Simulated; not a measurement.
Single point with r2SCAN, no spin polarisation. Cutoff 500 eV, PAW datasets, 3×5×3 Γ-centred k mesh, fermi-dirac filling (width 0.1 eV).

Computed maps in the lattice plane spanned by a (left to right, 6.67 Å, 20 points from zero) and c (bottom to top, 7.53 Å, 23 points from zero), 90° apart, at height 0.250 along b. The fields are smooth PAW ones with compensation charges, not the true ones near nuclei.

Valence density. Digits on a logarithmic scale: 0 up to 0.03 e/Å³, each further digit a factor of 1.6, 9 from 1.3 e/Å³ up:
```
54455554556555689997
44444445799865567765
44333346999995455555
66433347999996444556
99743347999996334589
99953346999985334799
99964345688753334899
99964445555433334799
99755566554433344699
87556788765444444467
44457999986555665544
33468999997667886543
33468999997679998643
33458999997689999653
33457899986679999653
33456777765568997654
44556666554456776654
55678776543345666665
66799986533345679987
76899996533345799998
76899996533346899999
76689976433346899999
65567665433445799999
```

ELF. Ten even steps from '0' (0.00) to '9' (0.81):
```
33344541012113346653
22233311478621344443
00012103899961255431
31001005997982033112
87400005998982010158
99710002799961000499
79820111356410000599
99721443111000110499
98413554431112220169
53124444433233442014
00243577643344445310
12444786863443334641
23545863863541003563
23544787854530002563
12443467645641003563
22455333345643234653
33555554444454555544
45444456532345643334
56420145631245434544
45300025631244468875
45400025632354587586
34431245521354486487
34434455200134368885
```

The cell is YbGeIr. Which atoms lie within 0.2 Å of this plane, and where (fractions of a and c)?

Ir at (0.34, 0.44), Ir at (0.84, 0.06), Yb at (0.99, 0.69), Yb at (0.49, 0.81), Ge at (0.21, 0.12), Ge at (0.71, 0.38). The whole cell:
```yaml
crystal:
  lattice:
    - [6.67300, 0.00000, 0.00000]
    - [0.00000, 4.19647, 0.00000]
    - [0.00000, 0.00000, 7.53497]
  atoms:
    - { symbol: Ir, position: [0.33800, 0.25000, 0.43821] }
    - { symbol: Ir, position: [0.16200, 0.75000, 0.93821] }
    - { symbol: Ir, position: [0.83800, 0.25000, 0.06179] }
    - { symbol: Ir, position: [0.66200, 0.75000, 0.56179] }
    - { symbol: Yb, position: [0.99020, 0.25000, 0.68990] }
    - { symbol: Yb, position: [0.50980, 0.75000, 0.18990] }
    - { symbol: Yb, position: [0.49020, 0.25000, 0.81010] }
    - { symbol: Yb, position: [0.00980, 0.75000, 0.31010] }
    - { symbol: Ge, position: [0.21180, 0.25000, 0.11520] }
    - { symbol: Ge, position: [0.28820, 0.75000, 0.61520] }
    - { symbol: Ge, position: [0.71180, 0.25000, 0.38480] }
    - { symbol: Ge, position: [0.78820, 0.75000, 0.88480] }
```

Origin: a known structure type with other elements, at an estimated volume, so it need not be a known compound. Caveats: no spin polarisation, so a magnetic state may lie lower; the k mesh is coarse if the cell is a metal; f levels without a U or exact exchange are poorly placed.

Run time: the run behind this (12 atoms in its input) needed 3.2 min of wall time on one thread (processor not recorded). The program was a development build.
